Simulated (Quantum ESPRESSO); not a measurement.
Field gradients of C from a PBE PAW density (pw.x of a modified build of Quantum ESPRESSO, JTH datasets) with the all-electron reconstruction of Petrilli and co-workers, 20 Ha, k-mesh 18×18×18 through Γ:

```
CELL_PARAMETERS angstrom
      1.23319     0.71198     8.28262
     -1.23319     0.71198     8.28262
      0.00000    -1.42397     8.28262
ATOMIC_POSITIONS crystal
  C  0.91283 0.91283 0.91283
  C  0.08717 0.08717 0.08717
  C  0.24615 0.24615 0.24615
  C  0.75385 0.75385 0.75385
```
Geometry: a computed entry of the Materials Project; it was not checked against measured cells. It is C in R-3m; whether this form has been observed was not checked. Stability against distortions was not tested.

Vzz is the sum of three terms, each taken along its main axis: the smooth valence density, the ions (nucleus and frozen core) with the augmentation charges of all other spheres, and the all-electron minus smooth density in the atom's own sphere. The split hangs on the datasets.  Cores are frozen. Against all-electron runs on small test molecules, this scheme's |Vzz| missed by +9 % on C.

```json
[
 {"site": "C1 (atoms 1, 2)", "smooth valence density": "1.015", "ions and other spheres": "-0.867", "own sphere": "___", "Vzz (a.u.)": "___"},
 {"site": "C2 (atoms 3, 4)", "smooth valence density": "1.015", "ions and other spheres": "-0.867", "own sphere": "___", "Vzz (a.u.)": "___"}
]
```

### Question
What belongs in the gaps?

### Answer

- C1 (atoms 1, 2), own sphere: 0.165
- C1 (atoms 1, 2), Vzz (a.u.): 0.313
- C2 (atoms 3, 4), own sphere: 0.165
- C2 (atoms 3, 4), Vzz (a.u.): 0.313
